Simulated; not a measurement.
BAs:
```xyz
6
Lattice="3.4290 0.0000 0.0000 -1.7145 2.9696 0.0000 0.0000 0.0000 7.4025" Properties=species:S:1:pos:R:3 pbc="T T T"
B     -0.8573     1.4848     2.4675
B      0.8573     1.4848     4.9350
B      1.7145     0.0000     0.0000
As    -0.8573     1.4848     6.1688
As     0.8573     1.4848     1.2338
As     1.7145     0.0000     3.7013
```

x, y and z are the axes in which the lattice vectors are written.

Give the high-frequency dielectric tensor and the Born effective charge tensors of the independent atoms from DFPT, PBEsol in a plane-wave PAW code.


ε∞:
```
15.1  0.00  0.00
0.00  15.1  0.00
0.00  0.00  17.3
```
Z* of atom 1 (B), rows: field, columns: displacement, in e:
```
 0.02   0.42   0.00
 0.42  -0.46   0.00
 0.00   0.00  -0.32
```
Z* of atom 4 (As), rows: field, columns: displacement, in e:
```
0.27  0.08  0.00
0.08  0.18  0.00
0.00  0.00  0.32
```

Space group P6_422. The start of the workflow was typed in or built on a structure type; neither database checked (COD, Materials Project) lists it. It is not the phase usual at ambient conditions (space group No. 216). The cell was relaxed with PBEsol under the symmetry of its start; whether a distortion lowers the energy is not shown. Its formation energy is positive at this level, so the cell may be metastable or incomplete. Scalar-relativistic: spin–orbit coupling is off unless named, which matters more the heavier the elements.

Potentials: the earlier of the program's two PAW sets. The files were generated under PBE; for other functionals the program regenerates the frozen cores, and for LDA and PBEsol the local potential too.
